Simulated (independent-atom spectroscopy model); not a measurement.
**X-ray reflectivity of Ti / Cr / SnO₂ / Ir / InP**

Simulated: specular X-ray reflectivity by Parratt recursion with Névot-Croce roughness and Henke factors; no beam divergence or background; θ is the grazing angle of incidence, not 2θ. Photon energy 17479.3 eV; layers from the top.

```
layer  density (g/cm³)  thickness (nm)  roughness of its top (nm)
   Ti             4.14            5.99                       0.63
   Cr             6.68            4.35                       0.67
 SnO₂             6.77            7.93                       0.54
   Ir            20.74            45.3                       0.23
  InP             4.81       substrate                       0.93
```

```
θ (°)  log₁₀ R
 0.06    -0.01
 0.07    -0.01
 0.08    -0.01
 0.09    -0.01
  0.1    -0.02
 0.11    -0.02
 0.12    -0.03
 0.13    -0.03
 0.14    -0.04
 0.15    -0.05
 0.16    -0.08
 0.17    -0.13
 0.18    -0.24
 0.19    -0.30
  0.2    -0.24
 0.21    -0.21
 0.22    -0.22
 0.23    -0.25
 0.24    -0.28
 0.25    -0.31
 0.26    -0.36
 0.27    -0.47
 0.28    -0.67
 0.29    -0.90
  0.3    -1.19
 0.31    -1.41
 0.32    -1.62
 0.33    -1.61
 0.34    -1.48
 0.35    -1.54
 0.36    -1.47
 0.37    -1.49
 0.38    -1.69
 0.39    -1.72
  0.4    -1.87
 0.41    -2.26
 0.42    -2.37
 0.43    -2.30
 0.44    -2.38
 0.45    -2.48
```

The reflectivity stays below one half from 0.25° on. Away from its ends the grid shows 4 minima deeper than 0.02 in log₁₀ R, and log₁₀ R is -2.5 at 0.45°. Above the critical angle this step would barely resolve the fastest fringes.
